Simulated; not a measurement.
Unnamed-code input:

Unnamed-code input:
```yaml
crystal:
  lattice:
    - [5.5760120085, 0.0, 0.0]
    - [0.0, 5.5760120085, 0.0]
    - [0.0, 0.0, 5.5760120085]
  atoms:
    - { symbol: B, position: [0.25, 0.0, 0.5] }
    - { symbol: B, position: [0.5, 0.25, 0.0] }
    - { symbol: B, position: [0.5, 0.75, 0.0] }
    - { symbol: B, position: [0.75, 0.0, 0.5] }
    - { symbol: B, position: [0.0, 0.5, 0.75] }
    - { symbol: B, position: [0.0, 0.5, 0.25] }
    - { symbol: P, position: [0.25, 0.5, 0.0] }
    - { symbol: P, position: [0.0, 0.25, 0.5] }
    - { symbol: P, position: [0.0, 0.75, 0.5] }
    - { symbol: P, position: [0.75, 0.5, 0.0] }
    - { symbol: P, position: [0.5, 0.0, 0.75] }
    - { symbol: P, position: [0.5, 0.0, 0.25] }
kpoints:
  mp_grid: { grid: [5, 5, 5] }
hamiltonian:
  xc: r2scan
  pseudopotentials: { kind: paw }
scf:
  occupations: { method: gaussian, width: 0.01 }
relax:
  f_tol: 0.002
  max_steps: 60
  cell: { stress_tol: 0.015 }
output: { eigenvalues: true }
```

Output (shortened):

```
Relaxation: its limit of steps is 60 (relax.max_steps)
Pseudopotentials: kind: paw
Pseudopotential: B, paw, valence charge 3
Pseudopotential: P, paw, valence charge 5
Functional definition: r2SCAN
Crystal: 12 atoms, lattice volume = 173.369 Å³
Basis set: ecut = 500 eV, 4385 PW (Γ), exchange–correlation on 180×180×180 points (64 copies of the dense FFT grid, shifted against one another)
Bands: 36, of which v1, the nominal top of the filled ones, is band 24 counted from 1 (23 counted from 0)
Symmetry: 48 space group operations
Space group: Pm-3n (ITA 223), of the structure as read, at distance tolerance 5.6e-5 Å
k-points: 10 of 125
PAW frozen core: B, regenerated for the run's functional
PAW frozen core: P, regenerated for the run's functional
Initial wavefunctions: pseudopotential atomic-orbital guess
Eigensolver: davidson
Functional: x = r2scan, c = r2scan; τ floored in thin density (d = 2e-4 eV/Å³)
SCF iter   1: F=—  HF=-5495.864915 eV  |F-HF|=—  |Δ(HF+E_count)|=         —  Δρ=6.17e-3  dr2=5.80e-2  dr2_τ=7.83e-1  ethr=1.77e-3  ⟨swp⟩=10.1  Hψ=2214  notcnv=0  defer=4
all-band conjugate gradients solve this SCF's bands
preconditioner: auto → Resta (q_TF=auto, 2.203 Å⁻¹)
SCF iter   2: F=—  HF=-5496.051613 eV  |F-HF|=—  |Δ(HF+E_count)|=   1.87e-1  Δρ=3.82e-3  dr2=1.83e-2  dr2_τ=4.19e-4  ethr=1.21e-4  ⟨swp⟩=2.9  Hψ=789  notcnv=0  defer=60
SCF iter   3: F=—  HF=-5496.053571 eV  |F-HF|=—  |Δ(HF+E_count)|=   1.96e-3  Δρ=7.67e-4  dr2=1.93e-3  dr2_τ=1.62e-4  ethr=3.82e-5  ⟨swp⟩=2.0  Hψ=360  notcnv=0  defer=60
SCF iter   4: F=—  HF=-5496.053800 eV  |F-HF|=—  |Δ(HF+E_count)|=   2.30e-4  Δρ=3.36e-4  dr2=2.54e-4  dr2_τ=3.77e-6  ethr=4.02e-6  ⟨swp⟩=3.0  Hψ=591  notcnv=0  defer=60
SCF iter   5: F=—  HF=-5496.054039 eV  |F-HF|=—  |Δ(HF+E_count)|=   2.38e-4  Δρ=1.04e-4  dr2=1.26e-5  dr2_τ=2.06e-6  ethr=5.30e-7  ⟨swp⟩=2.2  Hψ=589  notcnv=0  defer=60
SCF iter   6: F=—  HF=-5496.054021 eV  |F-HF|=—  |Δ(HF+E_count)|=   1.81e-5  Δρ=1.76e-5  dr2=6.18e-7  dr2_τ=9.78e-9  ethr=2.62e-8  ⟨swp⟩=2.0  Hψ=520  notcnv=0  defer=60
SCF iter   7: F=-5496.054022 eV  HF=-5496.054022 eV  |F-HF|=3.00e-8  |Δ(HF+E_count)|=   1.34e-6  Δρ=4.02e-6  dr2=1.95e-8  dr2_τ=5.18e-10  ethr=2.08e-10  ⟨swp⟩=15.6  Hψ=2267  notcnv=0
SCF 1 converged in 7 iterations: F = -5496.054022 eV  dr2 = 1.95e-8
relax step   1: F+E_penalty+E_count = -5496.05402219 eV  Δ(F+E_penalty+E_count) = +0.000e0 eV  max|allowed force component| = 2.536e-17 eV/Å  Δτ_max = 0.0000 Å  P = +0.004 GPa  Ω = 173.369 Å³  (7 SCF iters, dr2 threshold 1.00e-7 eV, accepted)
Crystal: 12 atoms, lattice volume = 173.369 Å³
Initial density: handed on by an earlier stage of this run
Initial wavefunctions: pseudopotential atomic-orbital guess (no wavefunctions were taken with the density)
iter 1 solved again at ethr=1.79e-7 eV; its pass at ethr=3.10e-3 eV (dr2=8.60e-5 eV) is discarded
SCF iter   1: F=—  HF=-5496.054053 eV  |F-HF|=—  |Δ(HF+E_count)|=         —  Δρ=4.00e-6  dr2=1.99e-8  dr2_τ=5.34e-10  ethr=1.79e-7  ⟨swp⟩=5.4  Hψ=3454  notcnv=0
preconditioner: auto → Resta (q_TF=auto, 2.203 Å⁻¹)
SCF iter   2: F=—  HF=-5496.054022 eV  |F-HF|=—  |Δ(HF+E_count)|=   3.06e-5  Δρ=2.34e-6  dr2=6.42e-9  dr2_τ=2.49e-10  ethr=4.14e-11  ⟨swp⟩=4.0  Hψ=849  notcnv=0
SCF iter   3: F=—  HF=-5496.054022 eV  |F-HF|=—  |Δ(HF+E_count)|=   1.47e-8  Δρ=5.01e-7  dr2=4.09e-10  dr2_τ=7.85e-11  ethr=1.34e-11  ⟨swp⟩=2.0  Hψ=576  notcnv=0
SCF iter   4: F=—  HF=-5496.054022 eV  |F-HF|=—  |Δ(HF+E_count)|=   1.03e-9  Δρ=1.74e-7  dr2=4.40e-11  dr2_τ=3.18e-12  ethr=1.00e-12  ⟨swp⟩=2.2  Hψ=590  notcnv=0
SCF iter   5: F=-5496.054022 eV  HF=-5496.054022 eV  |F-HF|=9.09e-12  |Δ(HF+E_count)|=  1.71e-10  Δρ=5.81e-8  dr2=4.94e-12  dr2_τ=2.98e-13  ethr=1.00e-12  ⟨swp⟩=9.0  Hψ=1773  notcnv=0
SCF 2 converged in 5 iterations: F = -5496.054022 eV  dr2 = 4.94e-12
relax step   2: F+E_penalty+E_count = -5496.05402219 eV  Δ(F+E_penalty+E_count) = -4.378e-9 eV  max|allowed force component| = 4.208e-17 eV/Å  Δτ_max = 0.0000 Å  P = +0.004 GPa  Ω = 173.369 Å³  stress off target by 3.73e-3 GPa  SCF on the basis re-selected at this cell (its energy is not comparable with the rows above)  (5 SCF iters)
basis re-selected at this cell: Δ(F+E_penalty+E_count) = -4.378e-9 eV, ΔP =  0.000 GPa vs the last step
the relaxation is at rest under the 48 symmetry operations that the run kept from its start: a minimum is not shown …
SCF converged after 5 iterations
Stability not checked (too_few_readings)
Free energy (F): -5496.054022 eV
Harris-Foulkes:  -5496.054022 eV  (|F-HF|=9.09e-12)
Internal energy: -5496.054022 eV  (E = F + TS)
E sigma→0 (E₀):  -5496.054022 eV
Fermi energy:    7.035496 eV
--- Per-component energies (eV) ---
  E_band       = 0.154622
  E_kinetic    = 723.733017
  E_local      = -841.342948  (includes V_loc(G=0)·N_el)
  E_nonlocal   = 265.740265
  E_hartree    = 264.923983
  E_xc         = -542.617696
  E_vxc        = -644.546123  (∫ρ·V_xc dr)
  E_paw        = -3934.868600  (= ΣΔE_a)
  E_vpaw       = -63.649753  (= ΣTr[D̂ρ^β])
  E_aug_tail   = -0.000007  (compensation charges beyond the density's cutoff)
  E_vtau       = 30.372203  (kinetic-family band-sum trace: ∫τ·v_τ [+ j·A + Jᵃ·Aᵃ] dr)
  E_ewald      = -1430.966331
  E_core_change = -0.655705  (= ΣΔE_core)
  E_smearing   =  0.000000  (= −TS)
  E_closure    = 0.000000  (closes the sum)
  Σ components = -5496.054022   (vs F -5496.054022, Δ=0.00e0)
  [band-id]    e_kinetic+e_local+e_nonlocal+2·e_hartree+e_vxc+e_vpaw+e_augmentation_tail+e_vtau = 0.154621   (vs E_band 0.154622, Δ=-1.30e-6)
--- Forces (eV/Å), atoms counted from 1 ---
  atom   1  B      0.00000000     0.00000000     0.00000000
  atom   2  B      0.00000000     0.00000000     0.00000000
  atom   3  B      0.00000000     0.00000000     0.00000000
  atom   4  B      0.00000000     0.00000000     0.00000000
  atom   5  B      0.00000000     0.00000000     0.00000000
  atom   6  B      0.00000000     0.00000000     0.00000000
  atom   7  P      0.00000000     0.00000000     0.00000000
  atom   8  P      0.00000000     0.00000000     0.00000000
  atom   9  P      0.00000000     0.00000000     0.00000000
  atom  10  P      0.00000000     0.00000000     0.00000000
  atom  11  P      0.00000000     0.00000000     0.00000000
  atom  12  P      0.00000000     0.00000000     0.00000000
  max |Σ_I F_I| component: 5.02e-17 eV/Å
--- Stress (GPa, compression-positive) ---
        0.003732       0.000000       0.000000
        0.000000       0.003732       0.000000
        0.000000       0.000000       0.003732
  P = ⅓ Tr σ = 0.0037 GPa (0.037 kbar)
  The stress holds the Pulay correction. Without it, at fixed plane waves, as pw.x and ABINIT print it: P = -0.0134 GPa
  The stress includes an estimate of the error left by incomplete SCF convergence (largest component 0.0000 GPa).
--- Band table (eV; the first three rows and the last of 10) ---
  k-point 0: bands = ["-9.1024", "-6.9638", "-6.9638", "-3.9576", "-3.9576", "-3.9576", "-2.7548", "-2.7548", "-1.5128", "-1.4548", "-1.4548", "-1.4548", "2.3952", "2.3952", "2.3952", "3.5313", "3.5313", "3.5313", "3.9278", "3.9278", "3.9278", "6.7102", "6.7102", "6.7102", "8.1081", "8.1081", "8.1081", "9.6908", "9.6908", "9.6908", "10.2348", "10.4609", "12.2669", "12.2669", "12.4568", "13.7176"]
  k-point 1: bands = ["-8.9597", "-7.2784", "-6.8019", "-4.5817", "-3.9028", "-3.9028", "-2.8271", "-2.7677", "-1.5594", "-1.5594", "-1.0212", "-0.3722", "2.2323", "2.2323", "2.5109", "3.0749", "3.5332", "3.5332", "3.7372", "4.1242", "4.1242", "5.7147", "6.5569", "6.5569", "7.7107", "8.6465", "8.7750", "8.7750", "9.8383", "9.8383", "10.9215", "11.0884", "12.3418", "12.9162", "13.1406", "13.1914"]
  k-point 2: bands = ["-8.5481", "-7.9308", "-6.3219", "-5.5489", "-3.8033", "-3.8033", "-2.8407", "-2.8031", "-1.7432", "-1.7432", "0.3356", "1.5085", "1.8715", "2.3145", "2.3145", "2.8364", "2.8456", "2.8456", "3.2970", "3.6646", "5.1246", "5.1246", "6.0757", "6.0757", "7.3609", "7.6201", "10.0051", "10.0051", "10.2852", "10.2852", "11.8828", "12.3563", "12.4085", "12.4085", "12.7976", "13.2695"]
  k-point 9: bands = ["-7.5028", "-7.0454", "-7.0454", "-6.2424", "-6.2424", "-5.9550", "-0.0750", "-0.0628", "0.1257", "0.1542", "0.1542", "0.9878", "0.9878", "1.7873", "2.3560", "2.6812", "2.6812", "3.1781", "3.1781", "3.2877", "3.9915", "3.9915", "4.0524", "4.0524", "9.7104", "9.9697", "10.5405", "10.5405", "10.6321", "10.6321", "10.8273", "10.8273", "11.0012", "11.0012", "13.0650", "13.0821"]
  band table: 36 of 36 bands, residual norms ≤ 1.0e-3 eV
--- Relaxed structure (1 steps of the walk, 1 accepted, 1 SCFs on fresh bases) ---
  F+E_penalty+E_count = -5496.05402219 eV   max|allowed force component| = 4.208e-17 eV/Å   (the final SCF, on the basis selected at the relaxed cell)
to start a new deck from the relaxed geometry:
  cell:  # Å, volume = 173.3689 Å³
    - [5.5760120085, 0.0, 0.0]
    - [0.0, 5.5760120085, 0.0]
    - [0.0, 0.0, 5.5760120085]
  atoms:
    - { symbol: B, position: [0.24999999999999997, 0.0, 0.49999999999999994] }
    - { symbol: B, position: [0.49999999999999994, 0.24999999999999997, 0.0] }
    - { symbol: B, position: [0.49999999999999994, 0.7499999999999999, 0.0] }
    - { symbol: B, position: [0.7499999999999999, 0.0, 0.49999999999999994] }
    - { symbol: B, position: [0.0, 0.49999999999999994, 0.7499999999999999] }
    - { symbol: B, position: [0.0, 0.49999999999999994, 0.24999999999999997] }
    - { symbol: P, position: [0.24999999999999997, 0.49999999999999994, 0.0] }
    - { symbol: P, position: [0.0, 0.24999999999999997, 0.49999999999999994] }
    - { symbol: P, position: [0.0, 0.7499999999999999, 0.49999999999999994] }
    - { symbol: P, position: [0.7499999999999999, 0.49999999999999994, 0.0] }
    - { symbol: P, position: [0.49999999999999994, 0.0, 0.7499999999999999] }
    - { symbol: P, position: [0.49999999999999994, 0.0, 0.24999999999999997] }
```

Cost: very roughly 30 core-seconds on shared cores.

The start of the workflow was typed in or built on a structure type; neither database checked (COD, Materials Project) lists it. It is not the phase usual at ambient conditions (space group No. 216). The r²SCAN relaxation kept the symmetry of its start; whether a distortion lowers the energy is not shown.

Potentials: the later of the program's two PAW sets.

The unnamed code is a plane-wave DFT program.
